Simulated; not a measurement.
# Computed properties of IrW

IrW:
```cif
data_Ir4W4
_chemical_formula_sum 'W4 Ir4'
_space_group_name_H-M_alt 'Cmcm'
_space_group_IT_number 63
_space_group_name_Hall '-C 2c 2'
_cell_length_a 2.75512
_cell_length_b 10.14023
_cell_length_c 4.29759
_cell_angle_alpha 90.000
_cell_angle_beta 90.000
_cell_angle_gamma 90.000
loop_
_space_group_symop_operation_xyz
  'x, y, z'
  '-x, -y, -z'
  '-x, -y, z+1/2'
  'x, y, -z+1/2'
  'x, -y, -z'
  '-x, y, z'
  '-x, y, -z+1/2'
  'x, -y, z+1/2'
  'x+1/2, y+1/2, z'
  '-x+1/2, -y+1/2, -z'
  '-x+1/2, -y+1/2, z+1/2'
  'x+1/2, y+1/2, -z+1/2'
  'x+1/2, -y+1/2, -z'
  '-x+1/2, y+1/2, z'
  '-x+1/2, y+1/2, -z+1/2'
  'x+1/2, -y+1/2, z+1/2'
loop_
_atom_site_label
_atom_site_type_symbol
_atom_site_symmetry_multiplicity
_atom_site_Wyckoff_symbol
_atom_site_fract_x
_atom_site_fract_y
_atom_site_fract_z
_atom_site_occupancy
W1 W 4 c 0.00000 0.33640 0.25000 1
Ir1 Ir 4 c 0.00000 0.07525 0.25000 1
```
(The calculation used a cell of 4 atoms; values per cell refer to that cell.)

Space group Cmcm (No. 63); conventional cell a = 2.7551 Å, b = 10.1402 Å, c = 4.2976 Å, α = 90.00°, β = 90.00°, γ = 90.00°.

Method: the unnamed program at the PBEsol level (PAW). The cell and atoms are relaxed at this level. Other levels are named where they apply.

**Cell and energy**

```json
{
 "volume_per_atom": "15.01 Å³",
 "density": "20.80 g/cm³",
 "Formation energy from the elements (no fitted shifts)": "-0.13 eV/atom"
}
```

**Electronic structure**

```json
{
  "electronic_character": "metallic (no gap)",
  "Density of states at the Fermi level": "1.1 states/eV per atom (mean over ±0.08 eV)"
}
```

**Mechanics**

```json
{
  "Bulk modulus (Birch–Murnaghan fit)": "343 GPa",
  "Pressure derivative B′": "4.8"
}
```

The start of the workflow was typed in or built on a structure type; neither database checked (COD, Materials Project) lists it. COD files the formula under space group No. 51. Whether it is the stable phase at ambient conditions was not checked. The PBEsol relaxation kept the symmetry of its start; whether a distortion lowers the energy is not shown. The run is not spin-polarised. Axis ratios of metals converge slowly with the k-mesh, so a and c are less sure than the volume. The references are the lowest solids computed at this level, not always the standard phases. Scalar-relativistic: spin–orbit coupling is off unless named, which matters more the heavier the elements.

Potentials: the earlier of the program's two PAW sets. The files were generated under PBE; for other functionals the program regenerates the frozen cores, and for LDA and PBEsol the local potential too.
